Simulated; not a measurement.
# Step by step: ThS, 20 steps of 2.0 fs from 800 K

Method: DFT, LDA, all-electron LAPW, scalar-relativistic.

Command: `dft run input.yaml --threads 2 --pin off --max-ram 4096MiB --backend cpu --events-out ev --progress --plain --runs-dir out` The run took 6.2 min on 2 threads of Intel(R) Xeon(R) 6975P-C (Granite Rapids), on a shared host, peak memory 0.64 GiB.

```yaml
crystal:
  lattice:
    - [0.0, 5.682, 5.682]
    - [2.841, 0.0, 2.841]
    - [2.841, 2.841, 0.0]
  atoms:
    - { symbol: Th, position: [0.0, 0.0, 0.0] }
    - { symbol: Th, position: [0.5, 0.0, 0.0] }
    - { symbol: S, position: [0.25, 0.5, 0.5] }
    - { symbol: S, position: [0.75, 0.5, 0.5] }
kpoints:
  mp_grid: { grid: [3, 6, 6] }
scf:
  occupations: { method: fermi_dirac, width: 0.08 }
hamiltonian:
  xc: lda
  pseudopotentials: { kind: all_electron, lapw: { basis_error: 0.001 } }
output:
  forces: true
  stress: true
md:
  timestep: 2.0
  n_steps: 20
  ensemble: nve
  temperature: 800
  initial_velocities: maxwell_boltzmann
  seed: 871683
```

No spin–orbit coupling, which matters for the heavy atoms here.

The geometry is COD entry 9008744, unchecked; take it as a test cell.

Each frame lists Cartesian positions (Å) and forces (eV/Å). Free energies count from the first step, -1459551.8448 eV.

Step 0 (t = 0.0 fs): E = 0.0 meV, T = 800 K, conserved energy 0.0 meV

```
Th    0.0000    0.0000    0.0000     0.000   0.000   0.000
Th    0.0000    2.8410    2.8410     0.000   0.000   0.000
S     2.8410    2.8410    2.8410     0.000   0.000   0.000
S     2.8410    5.6820    5.6820     0.000   0.000   0.000
```

Step 1 (t = 2.0 fs): E = +2.3 meV, T = 794 K, conserved energy 0.0 meV

```
Th   -0.0003   -0.0048   -0.0022    -0.028   0.055   0.073
Th    0.0013    2.8452    2.8413    -0.037  -0.020   0.052
S     2.8361    2.8514    2.8561     0.049  -0.106  -0.149
S     2.8388    5.6757    5.6807     0.017   0.071   0.024
```

Step 2 (t = 4.0 fs): E = +9.2 meV, T = 776 K, conserved energy 0.0 meV

```
Th   -0.0006   -0.0095   -0.0044    -0.056   0.106   0.140
Th    0.0026    2.8494    2.8417    -0.074  -0.041   0.107
S     2.8312    2.8617    2.8709     0.097  -0.209  -0.296
S     2.8367    5.6694    5.6793     0.033   0.144   0.048
```

Step 3 (t = 6.0 fs): E = +20.2 meV, T = 748 K, conserved energy +0.1 meV

```
Th   -0.0009   -0.0143   -0.0066    -0.082   0.153   0.202
Th    0.0038    2.8536    2.8420    -0.111  -0.063   0.164
S     2.8264    2.8718    2.8854     0.144  -0.305  -0.438
S     2.8345    5.6633    5.6781     0.049   0.216   0.071
```

Step 4 (t = 8.0 fs): E = +34.8 meV, T = 711 K, conserved energy +0.1 meV

```
Th   -0.0012   -0.0190   -0.0087    -0.107   0.197   0.259
Th    0.0051    2.8578    2.8424    -0.147  -0.088   0.222
S     2.8219    2.8814    2.8994     0.189  -0.396  -0.574
S     2.8325    5.6575    5.6769     0.065   0.287   0.093
```

Step 5 (t = 10.0 fs): E = +52.3 meV, T = 666 K, conserved energy +0.2 meV

```
Th   -0.0016   -0.0236   -0.0109    -0.131   0.238   0.311
Th    0.0063    2.8619    2.8428    -0.182  -0.115   0.279
S     2.8175    2.8906    2.9127     0.232  -0.478  -0.703
S     2.8305    5.6520    5.6759     0.080   0.355   0.113
```

Step 6 (t = 12.0 fs): E = +72.0 meV, T = 615 K, conserved energy +0.2 meV

```
Th   -0.0020   -0.0283   -0.0129    -0.152   0.276   0.357
Th    0.0075    2.8661    2.8432    -0.214  -0.143   0.334
S     2.8134    2.8992    2.9252     0.273  -0.553  -0.822
S     2.8286    5.6470    5.6749     0.094   0.420   0.131
```

Step 7 (t = 14.0 fs): E = +92.8 meV, T = 561 K, conserved energy +0.3 meV

```
Th   -0.0024   -0.0329   -0.0149    -0.171   0.312   0.399
Th    0.0086    2.8702    2.8438    -0.245  -0.174   0.387
S     2.8097    2.9072    2.9366     0.309  -0.619  -0.932
S     2.8268    5.6424    5.6742     0.107   0.481   0.146
```

Step 8 (t = 16.0 fs): E = +114.1 meV, T = 507 K, conserved energy +0.3 meV

```
Th   -0.0028   -0.0374   -0.0168    -0.188   0.346   0.436
Th    0.0098    2.8743    2.8443    -0.274  -0.206   0.435
S     2.8063    2.9144    2.9470     0.343  -0.676  -1.030
S     2.8252    5.6384    5.6736     0.120   0.536   0.159
```

Step 9 (t = 18.0 fs): E = +134.7 meV, T = 453 K, conserved energy +0.4 meV

```
Th   -0.0032   -0.0419   -0.0187    -0.203   0.379   0.468
Th    0.0108    2.8783    2.8450    -0.300  -0.239   0.478
S     2.8033    2.9208    2.9561     0.372  -0.724  -1.115
S     2.8237    5.6351    5.6732     0.131   0.584   0.169
```

Step 10 (t = 20.0 fs): E = +154.0 meV, T = 404 K, conserved energy +0.4 meV

```
Th   -0.0037   -0.0463   -0.0205    -0.215   0.411   0.497
Th    0.0118    2.8824    2.8457    -0.323  -0.273   0.515
S     2.8008    2.9263    2.9638     0.397  -0.762  -1.187
S     2.8223    5.6325    5.6730     0.141   0.625   0.175
```

Step 11 (t = 22.0 fs): E = +171.1 meV, T = 360 K, conserved energy +0.5 meV

```
Th   -0.0042   -0.0507   -0.0221    -0.224   0.443   0.522
Th    0.0128    2.8863    2.8465    -0.343  -0.308   0.543
S     2.7988    2.9309    2.9701     0.417  -0.792  -1.244
S     2.8211    5.6306    5.6730     0.150   0.657   0.179
```

Step 12 (t = 24.0 fs): E = +185.5 meV, T = 323 K, conserved energy +0.5 meV

```
Th   -0.0048   -0.0549   -0.0238    -0.230   0.474   0.544
Th    0.0137    2.8903    2.8474    -0.359  -0.342   0.563
S     2.7973    2.9346    2.9750     0.432  -0.812  -1.286
S     2.8201    5.6295    5.6733     0.157   0.680   0.179
```

Step 13 (t = 26.0 fs): E = +196.5 meV, T = 295 K, conserved energy +0.5 meV

```
Th   -0.0054   -0.0591   -0.0253    -0.234   0.506   0.563
Th    0.0146    2.8941    2.8484    -0.373  -0.375   0.573
S     2.7962    2.9373    2.9783     0.443  -0.824  -1.313
S     2.8193    5.6293    5.6737     0.164   0.692   0.176
```

Step 14 (t = 28.0 fs): E = +203.9 meV, T = 275 K, conserved energy +0.5 meV

```
Th   -0.0060   -0.0633   -0.0267    -0.234   0.540   0.579
Th    0.0154    2.8979    2.8495    -0.383  -0.407   0.574
S     2.7958    2.9389    2.9800     0.449  -0.827  -1.323
S     2.8187    5.6299    5.6744     0.168   0.694   0.170
```

Step 15 (t = 30.0 fs): E = +207.6 meV, T = 266 K, conserved energy +0.5 meV

```
Th   -0.0067   -0.0673   -0.0280    -0.232   0.574   0.592
Th    0.0161    2.9017    2.8507    -0.389  -0.438   0.565
S     2.7958    2.9396    2.9801     0.450  -0.821  -1.318
S     2.8183    5.6313    5.6752     0.172   0.685   0.161
```

Step 16 (t = 32.0 fs): E = +207.6 meV, T = 266 K, conserved energy +0.5 meV

```
Th   -0.0074   -0.0712   -0.0292    -0.227   0.610   0.603
Th    0.0167    2.9053    2.8520    -0.392  -0.467   0.546
S     2.7964    2.9393    2.9786     0.445  -0.808  -1.297
S     2.8181    5.6335    5.6763     0.174   0.665   0.148
```

Step 17 (t = 34.0 fs): E = +204.2 meV, T = 275 K, conserved energy +0.5 meV

```
Th   -0.0082   -0.0750   -0.0304    -0.218   0.648   0.611
Th    0.0173    2.9089    2.8534    -0.392  -0.494   0.517
S     2.7976    2.9381    2.9756     0.436  -0.787  -1.261
S     2.8181    5.6365    5.6775     0.174   0.633   0.133
```

Step 18 (t = 36.0 fs): E = +197.8 meV, T = 291 K, conserved energy +0.5 meV

```
Th   -0.0090   -0.0788   -0.0314    -0.207   0.687   0.616
Th    0.0179    2.9124    2.8549    -0.388  -0.519   0.480
S     2.7992    2.9358    2.9710     0.422  -0.759  -1.210
S     2.8184    5.6403    5.6789     0.173   0.590   0.115
```

Step 19 (t = 38.0 fs): E = +188.9 meV, T = 314 K, conserved energy +0.4 meV

```
Th   -0.0098   -0.0824   -0.0323    -0.193   0.729   0.618
Th    0.0183    2.9158    2.8564    -0.380  -0.541   0.434
S     2.8014    2.9327    2.9650     0.402  -0.724  -1.146
S     2.8188    5.6448    5.6805     0.171   0.537   0.094
```

Step 20 (t = 40.0 fs): E = +178.3 meV, T = 341 K, conserved energy +0.4 meV

```
Th   -0.0106   -0.0858   -0.0331    -0.175   0.772   0.616
Th    0.0187    2.9192    2.8580    -0.369  -0.562   0.382
S     2.8041    2.9287    2.9576     0.377  -0.683  -1.070
S     2.8194    5.6500    5.6821     0.167   0.472   0.072
```

Problem. What is the mean temperature over the last 11 frames?

Solution. 310 K; so short a run of so small a cell isn't equilibrated.
